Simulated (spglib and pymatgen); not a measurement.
# NbAl$_{3}$ in I4/mmm

```cif
data_Al6Nb2
_chemical_formula_sum 'Al6 Nb2'
_space_group_name_H-M_alt 'I4/mmm'
_space_group_IT_number 139
_space_group_name_Hall '-I 4 2'
_cell_length_a 3.83397
_cell_length_b 3.83397
_cell_length_c 8.58490
_cell_angle_alpha 90.000
_cell_angle_beta 90.000
_cell_angle_gamma 90.000
loop_
_atom_site_label
_atom_site_type_symbol
_atom_site_symmetry_multiplicity
_atom_site_Wyckoff_symbol
_atom_site_fract_x
_atom_site_fract_y
_atom_site_fract_z
_atom_site_occupancy
Al1 Al 2 b 0.00000 0.00000 0.50000 1
Al2 Al 4 d 0.00000 0.50000 0.25000 1
Nb1 Nb 2 a 0.00000 0.00000 0.00000 1
```

Question: Do the factor-group analysis of the Γ-point phonons.

Answer: Point group 4/mmm, 4 atoms in the primitive cell, 12 modes. Γ = B1g + Eg + 3A2u + 3Eu. Acoustic: A2u + Eu. IR active: 2A2u + 2Eu. Raman active: B1g + Eg. Silent: none. (Labels as in phonopy's character tables, standard setting.)

The structure is the DFT-relaxed one (GGA, GGA+U or r2SCAN) of Materials Project entry mp-1842. Analysis: spglib and pymatgen, 0.01 Å.
